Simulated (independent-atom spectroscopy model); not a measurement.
Calculated for a thin film: kinematic factor at the mean atomic weight, Rutherford cross section in the laboratory frame with L'Ecuyer screening, area = atoms × cross section. Energy loss, isotope splitting and nuclear resonances are left out, resolution is ideal, and atoms about as light as the ion give no peak. Conditions: 2 MeV ⁴He ions, scattering angle 160°.

Question: Every element of the compound shows at least one peak. Which elements are present, and in what ratio?

| energy (keV) | relative intensity |
| --- | --- |
| 742 | 47.7 |
| 1208 | 52.4 |
| 1536 | 86.6 |
| 1566 | 100.0 |

In this model the signal per atom, relative to the largest, is 0.0681 for the peak at 742, 0.262 for the peak at 1208, 0.866 for the peak at 1536, 1.00 for the peak at 1566.

Answer: CoCuP₂O₇. Assignments: 742 O, 1208 P, 1536 Co, 1566 Cu. Intensity over signal per atom gives O 47.7/0.0681 ≈ 700, P 52.4/0.262 ≈ 200, Co 86.6/0.866 ≈ 100, Cu 100.0/1.00 ≈ 100, in the ratio 7 : 2 : 1 : 1.
